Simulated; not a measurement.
Here is the system:

SiO2:
```cif
data_O6Si3
_chemical_formula_sum 'Si3 O6'
_space_group_name_H-M_alt 'P3221'
_space_group_IT_number 154
_space_group_name_Hall 'P 32 2"'
_cell_length_a 4.92056
_cell_length_b 4.92056
_cell_length_c 5.41633
_cell_angle_alpha 90.000
_cell_angle_beta 90.000
_cell_angle_gamma 120.000
loop_
_atom_site_label
_atom_site_type_symbol
_atom_site_symmetry_multiplicity
_atom_site_Wyckoff_symbol
_atom_site_fract_x
_atom_site_fract_y
_atom_site_fract_z
_atom_site_occupancy
Si1 Si 3 a 0.53103 0.53103 0.00000 1
O1 O 6 c 0.26902 0.41316 0.21542 1
```

This is the r²SCAN-relaxed structure.

Task: All from DFT-r²SCAN with PAW potentials, unless another level is named. Predict the Bader charges.

Result: Si +3.37, O -1.68 e.

Space group P3_221. Symmetry was held in the r²SCAN relaxation.

Potentials: the later of the program's two PAW sets.
